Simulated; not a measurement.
Starting cell, BiPt (NiAs type):

```xyz
4
Lattice="4.4267 0.0000 0.0000 -2.2134 3.8336 0.0000 0.0000 0.0000 5.5747" Properties=species:S:1:pos:R:3 pbc="T T T"
Bi     0.0000     2.5558     1.3937
Bi     2.2134     1.2779     4.1810
Pt     0.0000     0.0000     2.7874
Pt     0.0000     0.0000     0.0000
```

Two-dimensional scan of atom 1 (Bi, nearest neighbour Pt at 2.911 Å; its periodic images, 4.4 Å or more away, move with it): u runs along (0.707, 0.707, 0.000), v along (0.000, 0.000, 1.000) (Cartesian). Cell and other atoms are fixed.

All values below come from PBE (plane waves to 420 eV, PAW, scalar-relativistic). k mesh 10×10×7 (Γ-centred), Fermi-Dirac smearing 0.05 eV. E stands for the smeared free energy. Stress and pressure are positive under compression. Points where atoms come too close for the PAW data are left out (x in tables, blank in figures). With partly filled bands, energies and forces of such displacements shift with the k mesh and the smearing. BiPt is run without spin polarisation. BiPt was relaxed with its symmetry unable to fall. Spin-orbit coupling is left out, though Bi and Pt are heavy. ΔE is measured from the undisplaced structure. Axes are in Å.

ΔE (eV/cell), with u across and v down:

```csv
v \ u,-0.730,-0.365,0.000,0.365,0.730
-0.730,3.971,1.917,1.210,2.245,x
-0.365,1.937,0.741,0.309,0.929,x
0.000,1.205,0.322,0.000,0.453,2.604
0.365,1.937,0.741,0.309,0.929,x
0.730,3.971,1.917,1.210,2.245,x
```

P (GPa), with u across and v down:

```
v \ u   -0.730  -0.365  0.000  0.365  0.730
------  ------  ------  -----  -----  -----
-0.730    22.2    11.5    7.4   13.2      x
-0.365    12.3     5.0    2.0    6.2      x
0.000      8.6     2.5    0.0    3.5   17.3
0.365     12.3     5.0    2.0    6.2      x
0.730     22.2    11.5    7.4   13.2      x
```

Read from the data:

| Quantity | Value |
|---|---|
| Lowest place on the grid | u = 0.000 Å, v = 0.000 Å (0 meV/cell) |

(A displaced cell: forces are minus the slopes of the energy, force constants its curvatures, and phonons follow from these.)
